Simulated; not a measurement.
InTe (rock salt, Fm-3m), a = 6.157 Å, b = 6.157 Å, c = 6.157 Å, α = 90.00°, β = 90.00°, γ = 90.00°; the cell used has 2 atoms.

Relaxed with plane-wave PAW PBEsol. Indices refer to the conventional cell of Fm-3m, a = b = c = 6.1571 Å, α = β = γ = 90.00°.

### Question
Simulate the powder diffraction pattern (Cu Kα, λ = 1.54184 Å; lines above 1 %) up to 2θ = 90°.

### Answer
Simulated powder pattern, Cu Kα, λ = 1.54184 Å (kinematic, ideal powder, no thermal factors, no anomalous dispersion; the 30 strongest lines at most, above 1 %, up to 2θ = 90°):

```tsv
2θ (°)	d (Å)	I/Imax (%)	hkl
29.00	3.079	100	(200)
41.48	2.177	75	(220)
51.41	1.777	26	(222)
60.11	1.539	12	(400)
68.10	1.377	33	(420)
75.67	1.257	25	(422)
```

The workflow started from an entry of the Crystallography Open Database (COD). Its standing as an ambient phase is unchecked. Symmetry was held in the PBEsol relaxation; whether a distortion lowers the energy is not shown. Scalar-relativistic: spin–orbit coupling is off unless named, which matters more the heavier the elements.

Potentials: the later of the program's two PAW sets.
